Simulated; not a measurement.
**K4Br2O, first-principles data**

K$_{4}$Br$_{2}$O:
Space group I4/mmm (No. 139); a = b = 5.1803 Å, c = 16.6311 Å, α = β = γ = 90.00°

```csv
atom,site,symmetry,x,y,z
K,4e,4mm,0.0000,0.0000,0.1537
K,4c,mmm.,0.0000,0.5000,0.0000
Br,4e,4mm,0.0000,0.0000,0.3549
O,2a,4/mmm,0.0000,0.0000,0.0000
```
(The calculation used a cell of 7 atoms; values per cell refer to that cell.)

Space group I4/mmm (No. 139); conventional cell a = 5.180 Å, b = 5.180 Å, c = 16.631 Å, α = 90.00°, β = 90.00°, γ = 90.00°.

Method: HSE06 (plane waves, PAW). The cell and atoms are relaxed at this level. Other levels are named where they apply.

### Cell and energy

```json
{
 "volume_per_atom": "31.88 Å³",
 "density": "2.47 g/cm³"
}
```

### Electronic structure

```json
{
  "band_gap": "2.20 eV (direct)",
  "valence_band_maximum": "at Γ",
  "conduction_band_minimum": "at Γ"
}
```

### Mechanics

```json
{
 "Bulk modulus (Birch–Murnaghan fit)": "16.6 GPa",
 "Pressure derivative B′": "5.0"
}
```

The first step of the workflow began from a Materials Project structure, measured or hypothetical; the Crystallography Open Database files this formula in space group No. 139, but the cells were not matched. Its standing as an ambient phase is unchecked. The cell was relaxed with HSE06 under the symmetry of its start; its stability against distortions is not shown here. The hybrid was solved on a coarse mesh, the path and, where they were found, the r²SCAN edge points; its band edges are the extreme levels among these. Spin–orbit coupling is left out wherever it is not named.

Potentials: the later of the program's two PAW sets.
